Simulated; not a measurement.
Values for one crystal, relaxed and computed with an electronic-structure code at the LDA level (PAW); other levels are named.

- Volume per atom = 14.17 Å³
- Electronic character = metallic (no gap)
- Density of states at the Fermi level = 0.17 states/eV per atom (mean over ±0.08 eV)
- Formation energy from the elements (no fitted shifts) = -652 meV/atom
- Zone-centre stability = no imaginary mode at Γ
- Pressure derivative B′ = 4.0
- Bulk modulus (Birch–Murnaghan fit) = 195 GPa

Problem. Pick the material that matches.
A) MoN, P-6m2 (Mo on 1a, N on 1f)
B) Mo2N, anti-anatase
C) MoP2, Cmc2_1 (Mo on 4a, P on 4a, P on 4a)
D) Te2Mo, P2_1/m (Pearson symbol mP12)

Solution. C, MoP2, Cmc2_1 (Mo on 4a, P on 4a, P on 4a)

The first step of the workflow began from a Materials Project structure, measured or hypothetical; the Crystallography Open Database copy checked does not list it. Its standing as an ambient phase is unchecked. The LDA relaxation kept the symmetry of its start. The run is not spin-polarised. The references are the lowest solids computed at this level, not always the standard phases. Spin–orbit coupling is left out wherever it is not named.

Potentials: the earlier of the program's two PAW sets. The files were generated under PBE; for other functionals the program regenerates the frozen cores, and for LDA and PBEsol the local potential too.
